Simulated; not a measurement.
Input:

Input:
```yaml
crystal:
  lattice:
    - [3.0373949906, 0.0, 0.0]
    - [-1.5186974953, 2.6304612232, 0.0]
    - [0.0, 0.0, 13.6306574476]
  atoms:
    - { symbol: Ti, position: [0.3333333333, 0.6666666667, 0.0833522263] }
    - { symbol: Ti, position: [0.6666666667, 0.3333333333, 0.9166477737] }
    - { symbol: Ti, position: [0.6666666667, 0.3333333333, 0.5833522263] }
    - { symbol: Ti, position: [0.3333333333, 0.6666666667, 0.4166477737] }
    - { symbol: Al, position: [0.3333333333, 0.6666666667, 0.75] }
    - { symbol: Al, position: [0.6666666667, 0.3333333333, 0.25] }
    - { symbol: C, position: [0.0, 0.0, 0.0] }
    - { symbol: C, position: [0.0, 0.0, 0.5] }
kpoints:
  mp_grid: { grid: [32, 32, 7] }
hamiltonian:
  xc: pbesol
  pseudopotentials: { paw: { folder: ./paw }, kind: paw }
scf:
  occupations: { method: fermi_dirac, width: 0.1 }
elastic: { mode: relaxed_ion, stencil: two_point, amplitude: 0.005, f_tol: 0.0005 }
```

Output (shortened):

```
Pseudopotential: Ti, paw, valence charge 12
Pseudopotential: Al, paw, valence charge 3
Pseudopotential: C, paw, valence charge 4
Functional definition: PBEsol
Crystal: 8 atoms, lattice volume = 108.906 Å³
Basis set: ecut = 420 eV, 2121 PW (Γ), exchange–correlation on 48×48×192 points (8 copies of the dense FFT grid, shifted against one another)
Bands: 39, of which v1, the nominal top of the filled ones, is band 31 counted from 1 (30 counted from 0)
Symmetry: 24 space group operations
Space group: P63/mmc (ITA 194), of the structure as read, at distance tolerance 4.8e-5 Å
k-points: 408 of 7168
the search or the solves at the SCF's close seem to have found levels that the self-consistency loop had missed (the run counts 4) …
SCF 1 converged in 13 iterations: F = -11444.214669 eV  dr2 = 5.42e-15
relax step   1: F+E_penalty+E_count = -11444.21466927 eV  Δ(F+E_penalty+E_count) = +0.000e0 eV  max|allowed force component| = 2.774e-2 eV/Å  Δτ_max = 0.0000 Å  (13 SCF iters, accepted)
Crystal: 8 atoms, lattice volume = 108.906 Å³
SCF 2 converged in 11 iterations: F = -11444.214733 eV  dr2 = 3.75e-14
relax step   2: F+E_penalty+E_count = -11444.21473331 eV  Δ(F+E_penalty+E_count) = -6.404e-5 eV  max|allowed force component| = 3.452e-3 eV/Å  Δτ_max = 0.0013 Å  (11 SCF iters, accepted)
Crystal: 8 atoms, lattice volume = 108.906 Å³
SCF 3 converged in 8 iterations: F = -11444.214734 eV  dr2 = 1.95e-14
relax step   3: F+E_penalty+E_count = -11444.21473432 eV  Δ(F+E_penalty+E_count) = -1.010e-6 eV  max|allowed force component| = 5.802e-6 eV/Å  Δτ_max = 0.0001 Å  (8 SCF iters, accepted)
Crystal: 8 atoms, lattice volume = 108.906 Å³
SCF 4 converged in 13 iterations: F = -11444.214734 eV  dr2 = 0.0
Crystal: 8 atoms, lattice volume = 108.361 Å³
Basis set: ecut = 420 eV, 2085 PW (Γ), exchange–correlation on 48×48×192 points (8 copies of the dense FFT grid, shifted against one another)
Symmetry: 8 space group operations
k-points: 1092 of 7168
SCF 5 converged in 11 iterations: F = -11444.211967 eV  dr2 = 7.13e-14
relax step   1: F+E_penalty+E_count = -11444.21196740 eV  Δ(F+E_penalty+E_count) = +0.000e0 eV  max|allowed force component| = 3.712e-2 eV/Å  Δτ_max = 0.0000 Å  (11 SCF iters, accepted)
Crystal: 8 atoms, lattice volume = 108.361 Å³
SCF 6 converged in 9 iterations: F = -11444.212129 eV  dr2 = 9.84e-14
relax step   2: F+E_penalty+E_count = -11444.21212937 eV  Δ(F+E_penalty+E_count) = -1.620e-4 eV  max|allowed force component| = 7.379e-3 eV/Å  Δτ_max = 0.0076 Å  (9 SCF iters, accepted)
Crystal: 8 atoms, lattice volume = 108.361 Å³
SCF 7 converged in 8 iterations: F = -11444.212150 eV  dr2 = 5.29e-15
relax step   3: F+E_penalty+E_count = -11444.21215035 eV  Δ(F+E_penalty+E_count) = -2.099e-5 eV  max|allowed force component| = 2.223e-3 eV/Å  Δτ_max = 0.0025 Å  (8 SCF iters, accepted)
Crystal: 8 atoms, lattice volume = 108.361 Å³
SCF 8 converged in 8 iterations: F = -11444.212151 eV  dr2 = 4.20e-15
relax step   4: F+E_penalty+E_count = -11444.21215121 eV  Δ(F+E_penalty+E_count) = -8.524e-7 eV  max|allowed force component| = 2.756e-5 eV/Å  Δτ_max = 0.0002 Å  (8 SCF iters, accepted)
Crystal: 8 atoms, lattice volume = 108.361 Å³
SCF 9 converged in 14 iterations: F = -11444.212151 eV  dr2 = 0.0
Crystal: 8 atoms, lattice volume = 109.450 Å³
Basis set: ecut = 420 eV, 2145 PW (Γ), exchange–correlation on 48×48×192 points (8 copies of the dense FFT grid, shifted against one another)
SCF 10 converged in 11 iterations: F = -11444.211753 eV  dr2 = 5.68e-14
relax step   1: F+E_penalty+E_count = -11444.21175316 eV  Δ(F+E_penalty+E_count) = +0.000e0 eV  max|allowed force component| = 3.593e-2 eV/Å  Δτ_max = 0.0000 Å  (11 SCF iters, accepted)
Crystal: 8 atoms, lattice volume = 109.450 Å³
SCF 11 converged in 10 iterations: F = -11444.211927 eV  dr2 = 9.87e-15
relax step   2: F+E_penalty+E_count = -11444.21192688 eV  Δ(F+E_penalty+E_count) = -1.737e-4 eV  max|allowed force component| = 5.297e-4 eV/Å  Δτ_max = 0.0049 Å  (10 SCF iters, accepted)
Crystal: 8 atoms, lattice volume = 109.450 Å³
SCF 12 converged in 7 iterations: F = -11444.211927 eV  dr2 = 2.85e-14
relax step   3: F+E_penalty+E_count = -11444.21192697 eV  Δ(F+E_penalty+E_count) = -8.900e-8 eV  max|allowed force component| = 6.858e-6 eV/Å  Δτ_max = 0.0002 Å  (7 SCF iters, accepted)
Crystal: 8 atoms, lattice volume = 109.450 Å³
SCF 13 converged in 14 iterations: F = -11444.211927 eV  dr2 = 0.0
Crystal: 8 atoms, lattice volume = 108.361 Å³
SCF 14 converged in 12 iterations: F = -11444.211323 eV  dr2 = 7.47e-15
relax step   1: F+E_penalty+E_count = -11444.21132346 eV  Δ(F+E_penalty+E_count) = +0.000e0 eV  max|allowed force component| = 7.821e-2 eV/Å  Δτ_max = 0.0000 Å  (12 SCF iters, accepted)
Crystal: 8 atoms, lattice volume = 108.361 Å³
SCF 15 converged in 10 iterations: F = -11444.211832 eV  dr2 = 2.65e-14
relax step   2: F+E_penalty+E_count = -11444.21183207 eV  Δ(F+E_penalty+E_count) = -5.086e-4 eV  max|allowed force component| = 1.346e-3 eV/Å  Δτ_max = 0.0033 Å  (10 SCF iters, accepted)
Crystal: 8 atoms, lattice volume = 108.361 Å³
SCF 16 converged in 7 iterations: F = -11444.211832 eV  dr2 = 3.70e-14
relax step   3: F+E_penalty+E_count = -11444.21183223 eV  Δ(F+E_penalty+E_count) = -1.517e-7 eV  max|allowed force component| = 6.293e-6 eV/Å  Δτ_max = 0.0001 Å  (7 SCF iters, accepted)
Crystal: 8 atoms, lattice volume = 108.361 Å³
SCF 17 converged in 13 iterations: F = -11444.211832 eV  dr2 = 0.0
Crystal: 8 atoms, lattice volume = 109.450 Å³
Basis set: ecut = 420 eV, 2133 PW (Γ), exchange–correlation on 48×48×192 points (8 copies of the dense FFT grid, shifted against one another)
SCF 18 converged in 11 iterations: F = -11444.212321 eV  dr2 = 5.66e-14
relax step   1: F+E_penalty+E_count = -11444.21232133 eV  Δ(F+E_penalty+E_count) = +0.000e0 eV  max|allowed force component| = 7.669e-2 eV/Å  Δτ_max = 0.0000 Å  (11 SCF iters, accepted)
Crystal: 8 atoms, lattice volume = 109.450 Å³
SCF 19 converged in 10 iterations: F = -11444.212829 eV  dr2 = 2.11e-14
relax step   2: F+E_penalty+E_count = -11444.21282867 eV  Δ(F+E_penalty+E_count) = -5.073e-4 eV  max|allowed force component| = 2.243e-3 eV/Å  Δτ_max = 0.0032 Å  (10 SCF iters, accepted)
Crystal: 8 atoms, lattice volume = 109.450 Å³
SCF 20 converged in 8 iterations: F = -11444.212829 eV  dr2 = 1.15e-14
relax step   3: F+E_penalty+E_count = -11444.21282910 eV  Δ(F+E_penalty+E_count) = -4.316e-7 eV  max|allowed force component| = 1.082e-5 eV/Å  Δτ_max = 0.0001 Å  (8 SCF iters, accepted)
Crystal: 8 atoms, lattice volume = 109.450 Å³
SCF 21 converged in 13 iterations: F = -11444.212829 eV  dr2 = 0.0
Crystal: 8 atoms, lattice volume = 108.905 Å³
Basis set: ecut = 420 eV, 2117 PW (Γ), exchange–correlation on 48×48×192 points (8 copies of the dense FFT grid, shifted against one another)
Symmetry: 4 space group operations
k-points: 1857 of 7168
SCF 22 converged in 10 iterations: F = -11444.213414 eV  dr2 = 1.10e-14
relax step   1: F+E_penalty+E_count = -11444.21341363 eV  Δ(F+E_penalty+E_count) = +0.000e0 eV  max|allowed force component| = 4.698e-2 eV/Å  Δτ_max = 0.0000 Å  (10 SCF iters, accepted)
Crystal: 8 atoms, lattice volume = 108.905 Å³
SCF 23 converged in 8 iterations: F = -11444.213692 eV  dr2 = 9.52e-14
relax step   2: F+E_penalty+E_count = -11444.21369178 eV  Δ(F+E_penalty+E_count) = -2.781e-4 eV  max|allowed force component| = 1.903e-2 eV/Å  Δτ_max = 0.0021 Å  (8 SCF iters, accepted)
Crystal: 8 atoms, lattice volume = 108.905 Å³
SCF 24 converged in 8 iterations: F = -11444.213745 eV  dr2 = 9.73e-14
relax step   3: F+E_penalty+E_count = -11444.21374501 eV  Δ(F+E_penalty+E_count) = -5.323e-5 eV  max|allowed force component| = 1.608e-4 eV/Å  Δτ_max = 0.0014 Å  (8 SCF iters, accepted)
Crystal: 8 atoms, lattice volume = 108.905 Å³
SCF 25 converged in 14 iterations: F = -11444.213745 eV  dr2 = 1.60e-18
Crystal: 8 atoms, lattice volume = 108.905 Å³
SCF 26 converged in 10 iterations: F = -11444.213414 eV  dr2 = 1.11e-14
relax step   1: F+E_penalty+E_count = -11444.21341363 eV  Δ(F+E_penalty+E_count) = +0.000e0 eV  max|allowed force component| = 4.698e-2 eV/Å  Δτ_max = 0.0000 Å  (10 SCF iters, accepted)
Crystal: 8 atoms, lattice volume = 108.905 Å³
SCF 27 converged in 9 iterations: F = -11444.213745 eV  dr2 = 1.90e-14
relax step   2: F+E_penalty+E_count = -11444.21374466 eV  Δ(F+E_penalty+E_count) = -3.310e-4 eV  max|allowed force component| = 1.668e-3 eV/Å  Δτ_max = 0.0035 Å  (9 SCF iters, accepted)
Crystal: 8 atoms, lattice volume = 108.905 Å³
SCF 28 converged in 7 iterations: F = -11444.213745 eV  dr2 = 9.59e-14
relax step   3: F+E_penalty+E_count = -11444.21374501 eV  Δ(F+E_penalty+E_count) = -3.529e-7 eV  max|allowed force component| = 1.666e-4 eV/Å  Δτ_max = 0.0003 Å  (7 SCF iters, accepted)
Crystal: 8 atoms, lattice volume = 108.905 Å³
SCF 29 converged in 13 iterations: F = -11444.213745 eV  dr2 = 1.02e-19
SCF converged after 13 iterations
Stability not checked: this state was not tested for a lower state beside it, because too few of the mixer's solves of this state at the end of the SCF gave a …
Free energy (F): -11444.214734 eV
Harris-Foulkes:  -11444.214734 eV  (|F-HF|=3.64e-12)
Internal energy: -11444.118959 eV  (E = F + TS)
E sigma→0 (E₀):  -11444.166847 eV
Entropy (-TS):   -0.095775 eV (-11.972 meV/atom)
Fermi energy:    11.624487 eV
--- Per-component energies (eV) ---
  E_band       = -620.454598
  E_kinetic    = 1342.232563
  E_local      = -5764.346787  (includes V_loc(G=0)·N_el)
  E_nonlocal   = 313.876000
  E_hartree    = 2480.210743
  E_xc         = -633.239655
  E_vxc        = -759.646510  (∫ρ·V_xc dr)
  E_paw        = -5172.681235  (= ΣΔE_a)
  E_vpaw       = -712.991047  (= ΣTr[D̂ρ^β])
  E_aug_tail   = -0.000303  (compensation charges beyond the density's cutoff)
  E_ewald      = -4010.808303
  E_core_change = 0.638017  (= ΣΔE_core)
  E_smearing   = -0.095775  (= −TS)
  E_closure    = 0.000000  (closes the sum)
  Σ components = -11444.214734   (vs F -11444.214734, Δ=0.00e0)
--- Forces (eV/Å), atoms counted from 1 ---
  atom   1  Ti     0.00000000     0.00000000    -0.00000581
  atom   2  Ti     0.00000000     0.00000000     0.00000581
  atom   3  Ti     0.00000000     0.00000000    -0.00000581
  atom   4  Ti     0.00000000     0.00000000     0.00000581
  atom   5  Al     0.00000000     0.00000000     0.00000000
  atom   6  Al     0.00000000     0.00000000     0.00000000
  atom   7  C      0.00000000     0.00000000     0.00000000
  atom   8  C      0.00000000     0.00000000     0.00000000
  max |Σ_I F_I| component: 1.48e-16 eV/Å
--- Stress (GPa, compression-positive) ---
       -0.040233       0.000000       0.000000
        0.000000      -0.040233       0.000000
        0.000000       0.000000       0.139863
  P = ⅓ Tr σ = 0.0198 GPa (0.198 kbar)
--- Band table (eV; the first three rows and the last of 408) ---
  k-point 0: bands = ["-44.5940", "-44.5939", "-44.5129", "-44.5128", "-21.2647", "-21.2622", "-20.8389", "-20.8362", "-20.7458", "-20.7458", "-20.7457", "-20.7457", "-20.6917", "-20.6917", "-20.6916", "-20.6916", "0.4153", "0.5003", "3.6659", "4.1604", …
  k-point 1: bands = ["-44.5940", "-44.5939", "-44.5129", "-44.5128", "-21.2646", "-21.2623", "-20.8388", "-20.8363", "-20.7458", "-20.7458", "-20.7457", "-20.7457", "-20.6916", "-20.6916", "-20.6916", "-20.6916", "0.4193", "0.4959", "3.6864", "4.1298", …
  k-point 2: bands = ["-44.5940", "-44.5939", "-44.5129", "-44.5128", "-21.2642", "-21.2627", "-20.8384", "-20.8367", "-20.7457", "-20.7457", "-20.7457", "-20.7457", "-20.6916", "-20.6916", "-20.6916", "-20.6916", "0.4306", "0.4835", "3.7454", "4.0491", …
  k-point 407: bands = ["-44.4941", "-44.4941", "-44.4911", "-44.4911", "-21.1169", "-21.1168", "-21.1123", "-21.1121", "-21.0894", "-21.0893", "-20.9223", "-20.9222", "-20.8434", "-20.8432", "-20.8395", "-20.8393", "2.0563", "2.0564", "7.6885", "7.7039", …
--- Elastic constants: 3 strain directions × 2 members + reference (group order 24) ---
  dense FFT box of the reference and of every strained cell: 24×24×96
  strains applied: 11, 33, 23; error gains …
  reference relaxed by the batch: 3 steps …
  largest displacement 1.2e-3 Å; the constants are those of the deck's cell at these positions:
  atoms:
    - { symbol: Ti, position: [0.3333333333333333, 0.6666666666666666, 0.0834383073966794] }
    - { symbol: Ti, position: [0.6666666666666666, 0.3333333333333333, 0.9165616926033207] }
    - { symbol: Ti, position: [0.6666666666666666, 0.3333333333333333, 0.5834383073966795] }
    - { symbol: Ti, position: [0.3333333333333333, 0.6666666666666666, 0.41656169260332065] }
    - { symbol: Al, position: [0.3333333333333333, 0.6666666666666666, 0.7500000000000001] }
    - { symbol: Al, position: [0.6666666666666666, 0.3333333333333333, 0.25] }
    - { symbol: C, position: [0.0, 0.0, 0.0] }
    - { symbol: C, position: [0.0, 0.0, 0.5] }
  C = ∂σ_k/∂η_j (tension-positive GPa; Voigt order 11 22 33 23 13 12):
       317.251     65.821     65.592      0.000      0.000      0.000
        65.821    317.251     65.592      0.000      0.000      0.000
        65.763     65.763    282.779      0.000      0.000      0.000
         0.000      0.000      0.000    116.579      0.000      0.000
         0.000      0.000      0.000      0.000    116.579      0.000
         0.000      0.000      0.000      0.000      0.000    125.715
  reference stress σ⁰ (GPa):      0.040      0.040     -0.140      0.000      0.000      0.000
  moduli (Voigt/Reuss/Hill, GPa): K = 145.74/145.35/145.54   G = 119.78/119.52/119.65   E = 281.74   ν = 0.177
  mechanically stable: yes (min eigenvalue of sym C = 116.58 GPa)
  strain η (Voigt 11):  stress-route row diagonal C_11 = 317.25 GPa, energy-path curvature d²(F+E_count+ΔE)/dδ²/Ω₀ = 317.24 GPa
         δ    σ_11 (GPa)             F (eV)   n_scf  n_hpsi   n_pw
    -5.000e-3      -1.5690      -11444.2121512      14  900456   2149   relax 4 steps, max|allowed force component| 2.76e-5 eV/Å
     5.000e-3       1.6035      -11444.2119270      14  903203   2165   relax 3 steps, max|allowed force component| 6.86e-6 eV/Å
  strain η (Voigt 33):  stress-route row diagonal C_33 = 282.78 GPa, energy-path curvature d²(F+E_count+ΔE)/dδ²/Ω₀ = 282.78 GPa
         δ    σ_33 (GPa)             F (eV)   n_scf  n_hpsi   n_pw
    -5.000e-3      -1.5744      -11444.2118322      13  322065   2143   relax 3 steps, max|allowed force component| 6.29e-6 eV/Å
     5.000e-3       1.2534      -11444.2128291      13  319786   2163   relax 3 steps, max|allowed force component| 1.08e-5 eV/Å
  strain η (Voigt 23):  stress-route row diagonal C_44 = 116.58 GPa, energy-path curvature d²(F+E_count+ΔE)/dδ²/Ω₀ = 116.62 GPa
         δ    σ_23 (GPa)             F (eV)   n_scf  n_hpsi   n_pw
    -5.000e-3      -0.5829      -11444.2137450      14  1524486   2156   relax 3 steps, max|allowed force component| 1.61e-4 eV/Å
     5.000e-3       0.5829      -11444.2137450      13  1460533   2156   relax 3 steps, max|allowed force component| 1.67e-4 eV/Å
```

Cost: about 70 core-minutes (a rough figure) on shared cores.

Space group P6_3/mmc. The workflow started from a Materials Project entry (that database holds measured and hypothetical structures alike); the Crystallography Open Database copy checked does not list it. Whether it is the stable phase at ambient conditions was not checked. Symmetry was held in the PBEsol relaxation; whether a distortion lowers the energy is not shown. No spin polarisation was allowed. As this level gives no gap, shear constants depend on the k-mesh and smearing (Fermi–Dirac, 0.1 eV here).

Potentials: the earlier of the program's two PAW sets. The files were generated under PBE; for other functionals the program regenerates the frozen cores, and for LDA and PBEsol the local potential too.

The program is a plane-wave DFT code.
